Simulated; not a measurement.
A starting guess for GeS:

```xyz
4
Lattice="3.7123 0.0000 0.0000 0.0000 3.7123 0.0000 0.0000 0.0000 6.5366" Properties=species:S:1:pos:R:3 pbc="T T T"
Ge     0.0000     1.8561     0.0000
Ge     1.8561     0.0000     3.2683
S      0.0000     0.0000     1.6342
S      0.0000     0.0000     4.9025
```

Q: What pressure does PBE (plane waves, PAW) find here?

A: 4.1 GPa.

Q: Cell and atoms are relaxed under the start's symmetry. What changes?

A: The volume grows by 0.2 % and the energy changes by -73 meV/atom; space group P4_2/mmc. Structure at the end of this first relaxation, on a coarse k-mesh:
```xyz
4
Lattice="3.5313 0.0000 0.0000 0.0000 3.5313 0.0000 0.0000 0.0000 7.2386" Properties=species:S:1:pos:R:3 pbc="T T T"
Ge     0.0000     1.7657     0.0000
Ge     1.7657     0.0000     3.6193
S      0.0000     0.0000     1.8097
S      0.0000     0.0000     5.4290
```

The cell is a constructed one: a structure type filled with these elements; neither database checked (COD, Materials Project) lists it. COD files the formula under space group No. 62, so this cell is another polymorph or a model. Whether it is the stable phase at ambient conditions was not checked. The PBE relaxation kept the symmetry of its start; whether a distortion lowers the energy is not shown.

Potentials: the later of the program's two PAW sets.
